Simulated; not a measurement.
NbN (space group P-6m2)

```
NbN
1.0
    2.95290     0.00000     0.00000
   -1.47645     2.55728     0.00000
    0.00000     0.00000     2.87640
Nb N
1 1
Direct
  0.66667   0.33333   0.50000
  0.33333   0.66667   0.00000
```

The slice is a (-1 1 0 0) plane (indices of the conventional cell) through the point (0.333, 0.667, 0.000) (fractional), spanned by u = [001] and v = [110] in vectors of this cell: u (2.88 Å) and v (2.95 Å, at 90° to u). It covers one period; positions are fractions (u, v).

The numbers are results of r2SCAN (plane waves to 500 eV, PAW, scalar-relativistic), not measurements. k mesh 18×18×16. These are valence fields of a PAW run, semicore shells included where kept as valence: close to a nucleus they are smooth pseudo fields. NbN is run without spin polarisation. NbN was relaxed with its symmetry unable to fall.

Three fields on this plane, each scaled to ten steps between its own extremes (0 low, 9 high; the total valence density on a logarithmic scale, the potential cut 8 eV below its top; x marks points blanked near nuclei; v = 0 in the bottom row):

Map A
```
|xxxxxxxxx8531001358xxxxxxxx|
|xxxxxxxxx7521001257xxxxxxxx|
|xxxxxxxx974210012479xxxxxxx|
|xxxxxxxx853110011358xxxxxxx|
|xxxxxxx96421000012469xxxxxx|
|xxxxxxx74211000011247xxxxxx|
|xxxxx974211111111112479xxxx|
|xxx9864211112222111124689xx|
|998764211112333321111246789|
|766432101123455432110123466|
|443210001235666653210001234|
|221100001246xxxx64210000112|
|10000000124xxxxxx4210000000|
|00000000134xxxxxx4310000000|
|10000000124xxxxxx4210000000|
|221100001246xxxx64210000112|
|443210001235666653210001234|
|766432101123455432110123466|
|998764211112333321111246789|
|xxx9864211112222111124689xx|
|xxxxx974211111111112479xxxx|
|xxxxxxx74211000011247xxxxxx|
|xxxxxxx96421000012469xxxxxx|
|xxxxxxxx853110011358xxxxxxx|
|xxxxxxxx974210012479xxxxxxx|
|xxxxxxxxx7521001257xxxxxxxx|
|xxxxxxxxx8531001358xxxxxxxx|
|xxxxxxxxx8531111358xxxxxxxx|
```

Map B
```
|xxxxxxxxx8888888888xxxxxxxx|
|xxxxxxxxx7888888887xxxxxxxx|
|xxxxxxxx777777777777xxxxxxx|
|xxxxxxxx777666666777xxxxxxx|
|xxxxxxx66665544556666xxxxxx|
|xxxxxxx66543322334566xxxxxx|
|xxxxx665532100001235566xxxx|
|xxx7766532000000002356677xx|
|888876531000000000013567888|
|999876420000000000002467899|
|999875310000000000001357899|
|999865200000xxxx00000256899|
|99986420000xxxxxx0000246899|
|99976420000xxxxxx0000246799|
|99986420000xxxxxx0000246899|
|999865200000xxxx00000256899|
|999875310000000000001357899|
|999876420000000000002467899|
|888876531000000000013567888|
|xxx7766532000000002356677xx|
|xxxxx665532100001235566xxxx|
|xxxxxxx66543322334566xxxxxx|
|xxxxxxx66665544556666xxxxxx|
|xxxxxxxx777666666777xxxxxxx|
|xxxxxxxx777777777777xxxxxxx|
|xxxxxxxxx7888888887xxxxxxxx|
|xxxxxxxxx8888888888xxxxxxxx|
|xxxxxxxxx8888888888xxxxxxxx|
```

Map C
```
|xxxxxxxxx6421111246xxxxxxxx|
|xxxxxxxxx5421111245xxxxxxxx|
|xxxxxxxx754221122457xxxxxxx|
|xxxxxxxx653221122356xxxxxxx|
|xxxxxxx75433222233457xxxxxx|
|xxxxxxx65433333333456xxxxxx|
|xxxxx765444444444444567xxxx|
|xxx7655444455555544445567xx|
|555544444556777765544444555|
|443333334567888876543333334|
|222222234678999987643222222|
|111111235689xxxx98653211111|
|00000123578xxxxxx8753210000|
|00000123578xxxxxx8753210000|
|00000123578xxxxxx8753210000|
|111111235689xxxx98653211111|
|222222234678999987643222222|
|443333334567888876543333334|
|555544444556777765544444555|
|xxx7655444455555544445567xx|
|xxxxx765444444444444567xxxx|
|xxxxxxx65433333333456xxxxxx|
|xxxxxxx75433222233457xxxxxx|
|xxxxxxxx653221122356xxxxxxx|
|xxxxxxxx754221122457xxxxxxx|
|xxxxxxxxx5421111245xxxxxxxx|
|xxxxxxxxx6421111246xxxxxxxx|
|xxxxxxxxx6421111246xxxxxxxx|
```

**Question.** Assign the maps to these fields: electron localisation function (ELF); valence electron density; electrostatic potential energy of an electron, from the cell's mean.

**Answer.** A is the electron localisation function (ELF); B is the electrostatic potential energy of an electron, from the cell's mean; C is the valence electron density.
